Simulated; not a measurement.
The cell whose phonons are given is a generated cell of Au: the first start was made by placing the elements on the sites of a structure type, and the end was not matched to a known phase here, so it may be hypothetical. Known forms of Au include space group No. 225.

Phonons of a relaxed structure of Au by density-functional perturbation theory (low response-accuracy setting, no LO–TO term) at Γ and zone-boundary points with q components 0 or ½ of the primitive reciprocal vectors. Level of theory: PBE (plane waves to 420 eV, PAW, scalar-relativistic). Γ-centred k-mesh 20×20×20, Fermi–Dirac smearing 0.05 eV. The values are rounded to 5 cm⁻¹; in metals and narrow-gap cells they move by 10 % and more with mesh and smearing.

```yaml
crystal:
  lattice:
    - [-1.75124, 1.75124, 1.47588]
    - [1.75124, -1.75124, 1.47588]
    - [1.75124, 1.75124, -1.47588]
  atoms:
    - { symbol: Au, position: [0.00000, 0.00000, 0.00000] }
```

Space group I4/mmm (No. 139), AFLOW prototype A_tI2_139_a (A_a).

| q | wavenumbers (cm⁻¹; i marks imaginary) |
|---|---|
| Γ | 0 (×3) |
| N (½, 0, 0) | 45, 80, 140 |
| X (½, ½, 0) | 10, 65, 135 |
| M (½, ½, ½) | 95, 125 (×2) |

No instability shows at these points (nothing beyond 15i cm⁻¹, the threshold used here). Other wavevectors were not sampled, so this does not prove stability.

No spin polarisation in the result.
